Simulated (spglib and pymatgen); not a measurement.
```cif
data_AuCs
_chemical_formula_sum 'Cs1 Au1'
_space_group_name_H-M_alt 'Pm-3m'
_space_group_IT_number 221
_space_group_name_Hall '-P 4 2 3'
_cell_length_a 4.28285
_cell_length_b 4.28285
_cell_length_c 4.28285
_cell_angle_alpha 90.000
_cell_angle_beta 90.000
_cell_angle_gamma 90.000
loop_
_atom_site_label
_atom_site_type_symbol
_atom_site_symmetry_multiplicity
_atom_site_Wyckoff_symbol
_atom_site_fract_x
_atom_site_fract_y
_atom_site_fract_z
_atom_site_occupancy
Cs1 Cs 1 a 0.00000 0.00000 0.00000 1
Au1 Au 1 b 0.50000 0.50000 0.50000 1
```

Task: What layers does a cut along (001) meet, and what is the surface unit cell?

Result: Surface mesh 4.283 Å × 4.283 Å, angle 90.0°, area 18.34 Å². The stacking repeats (up to a lateral shift) every 4.283 Å. Layers (atoms within 0.1 Å grouped), per mesh:

| layer | height (Å) | atoms | gap to next (Å) |
|---|---|---|---|
| 1 | 0.00 | Cs | 2.14 |
| 2 | 2.14 | Au | 2.14 |

Coordinates from mp-2667 of the Materials Project (computed, not measured). Worked out with spglib and pymatgen to 0.01 Å.
